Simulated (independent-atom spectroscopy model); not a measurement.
Ion backscattering of ZnCr₄CoO₈

Material: ZnCr₄CoO₈, density 5.012 g/cm³ (from a DFT-relaxed cell). Calculated for a thin film: kinematic factor at the mean atomic weight, Rutherford cross section in the laboratory frame with L'Ecuyer screening, area = atoms × cross section. Energy loss, isotope splitting and nuclear resonances are left out, resolution is ideal, and atoms about as light as the ion give no peak.

Conditions: 1 MeV ⁴He ions, scattering angle 120°.

```
energy (keV)  assignment  relative intensity  kinematic factor  cross section (b/sr)
         464           O                20.9            0.4635                 0.547
         793          Cr               100.0            0.7934                  5.23
         815          Co                31.7            0.8154                  6.63
         832          Zn                39.1            0.8320                  8.18
```

Question: How do the shares of the listed intensity compare with the atomic fractions?

Answer: Cr: 52.2 % of the intensity, 28.6 % of the atoms; Zn: 20.4 % of the intensity, 7.1 % of the atoms; Co: 16.5 % of the intensity, 7.1 % of the atoms; O: 10.9 % of the intensity, 57.1 % of the atoms. The Rutherford cross section grows roughly as Z².
